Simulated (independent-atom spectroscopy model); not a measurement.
## YbIn₅Rh: photoelectron survey

Material: YbIn₅Rh, density 8.982 g/cm³ (from a cell in the Crystallography Open Database). Peak areas are calculated for a homogeneous solid (computed cross sections, dipole angular factors, TPP-2M paths, tabulated binding energies of the elements, no chemical shifts). The TPP-2M gap parameter is set to 0, which shortens the paths if the solid is an insulator. At this photon energy non-dipole terms are ignored and TPP-2M is extrapolated. Listed are full shells bound by more than 14 eV, with kinetic energy above 150 eV and area above 1 % of the strongest (a doublet is listed only if both partners pass the cuts on binding and kinetic energy, and then whole if its stronger partner passes 1 %); Auger lines and the 2s levels of N, O and F are left out, and shallow levels are bands in real solids.

Conditions: photon energy 5414.7 eV, 54.7° between source and analyser.

```
binding energy (eV)  assignment  relative intensity
               16.9    In 4d5/2                 1.6
               17.7    In 4d3/2                 1.2
               73.5       In 4p                 9.5
              122.9       In 4s                 4.4
              182.4    Yb 4d5/2                 3.9
              191.2    Yb 4d3/2                 2.9
              307.2    Rh 3d5/2                 1.4
              311.9    Rh 3d3/2                0.99
              339.7    Yb 4p3/2                 5.1
              388.7    Yb 4p1/2                 2.8
              443.9    In 3d5/2                12.4
              451.4    In 3d3/2                 8.8
              480.5       Yb 4s                 2.4
              496.5    Rh 3p3/2                 4.7
              521.3    Rh 3p1/2                 2.6
              628.1       Rh 3s                 3.1
              665.3    In 3p3/2                32.4
              703.2    In 3p1/2                17.8
              827.2       In 3s                19.0
             1528.0    Yb 3d5/2                17.7
             1576.0    Yb 3d3/2                12.8
             1950.0    Yb 3p3/2                17.1
             2173.0    Yb 3p1/2                 8.6
             2398.0       Yb 3s                 6.1
             3004.0    Rh 2p3/2                18.8
             3146.0    Rh 2p1/2                10.0
             3412.0       Rh 2s                 7.7
             3730.0    In 2p3/2               100.0
             3938.0    In 2p1/2                50.4
             4238.0       In 2s                29.9
```
